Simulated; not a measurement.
The start is a generated cell, In built in the AFLOW prototype A_tI8_139_h (as in C). The cell and all atomic positions are relaxed at zero pressure with PBE (plane waves to 420 eV, PAW, scalar-relativistic). The first steps use a coarse 9×9×9 k-mesh.

Initial structure:
```
CELL_PARAMETERS angstrom
     -3.63218     3.63218     2.08524
      3.63218    -3.63218     2.08524
      3.63218     3.63218    -2.08524
ATOMIC_POSITIONS crystal
  In 0.17916 0.17916 0.35832
  In 0.82084 0.17916 0.00000
  In 0.17916 0.82084 0.00000
  In 0.82084 0.82084 0.64168
```

### Question
How large is the pressure on the unrelaxed cell, and of which sign?

### Answer
+20.9 GPa (positive: the cell is compressed).

### Question
Which atoms feel the largest initial force, and how large is it?

### Answer
0.12 eV/Å, on In1, In2, In3, In4 (atoms numbered as listed).

### Question
Does the structure survive the relaxation? Give the final space group.

### Answer
The space group goes from I4/mmm (No. 139) to Pm-3m (No. 221); the end is AFLOW prototype A_cP1_221_a (A_h), with 1 atom in the primitive cell.

### Question
By how much does the energy per atom fall from start to end?

### Answer
0.83 eV/atom.

### Question
How does the volume change?

### Answer
+7.3 %, from 27.51 to 29.51 Å³/atom.

### Question
How do the shortest distances between atoms change?

### Answer
The closest pairs of elements (up to four, under 3.6 Å), start → end: In–In 2.54 → 3.09 Å.

### Question
Is the relaxed structure metallic? Give its gap.

### Answer
No gap (metallic).

Final values are on a 15×15×15 k-mesh of the relaxed cell. No spin polarisation in the result.

The run could not lose the symmetry of its start, so the end can be a saddle point.

The relaxed structure here is a generated cell of In: the first start was made by placing the elements on the sites of a structure type, and the end was not matched to a known phase here, so it may be hypothetical. Known forms of In include space group No. 139.
